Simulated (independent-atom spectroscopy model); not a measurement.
Simulated ion backscattering from a thin film (Rutherford cross sections with L'Ecuyer screening, mean atomic weights, no energy loss or resonances); ideal resolution, and atoms about as light as the ion give no peak. Conditions: 2.3 MeV ⁴He ions, scattering angle 170°.

**Question.** Every element of the compound shows at least one peak. Which elements are present, and in what ratio?

```csv
energy (keV),relative intensity
169,0.26
834,36.0
1649,30.5
1683,100.0
```

In this model the signal per atom, relative to the largest, is 0.00777 for the peak at 169, 0.108 for the peak at 834, 0.914 for the peak at 1649, 1.00 for the peak at 1683.

**Answer.** LiTiV₃O₁₀. Assignments: 169 Li, 834 O, 1649 Ti, 1683 V. Intensity over signal per atom gives Li 0.26/0.00777 ≈ 33, O 36.0/0.108 ≈ 330, Ti 30.5/0.914 ≈ 33, V 100.0/1.00 ≈ 100, in the ratio 1 : 10 : 1 : 3.
